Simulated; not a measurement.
Input:

P3N5:
Space group C2/c (No. 15); a = 8.1308 Å, b = 5.8622 Å, c = 9.1816 Å, α = 90.00°, β = 115.73°, γ = 90.00°

```tsv
atom	site	symmetry	x	y	z
P	4e	2	0.0000	0.5174	0.2500
P	8f	1	0.1340	0.2041	0.5551
N	8f	1	0.1448	0.3553	0.4001
N	8f	1	0.3686	0.1388	0.3087
N	4a	-1	0.0000	0.0000	0.0000
```
(The calculation used a cell of 16 atoms; values per cell refer to that cell.)

This is the r²SCAN-relaxed structure.

**Question.** All from plane-wave PAW r²SCAN, unless another level is named. Estimate the smallest direct gap on the standard path.

**Answer.** 4.40 eV.

**Question.** Next, the formation energy from the elements (no fitted shifts)?

**Answer.** -0.41 eV/atom.

**Question.** Predict the band gap.

**Answer.** 4.14 eV (indirect).

**Question.** Predict the valence-band maximum.

**Answer.** at Γ.

The first step of the workflow began from a Materials Project structure, measured or hypothetical; the Crystallography Open Database copy checked does not list it. Its standing as an ambient phase is unchecked. Symmetry was held in the r²SCAN relaxation; its stability against distortions is not shown here. The references are the lowest solids computed at this level, not always the standard phases (solids in place of the gases).

Potentials: the earlier of the program's two PAW sets.
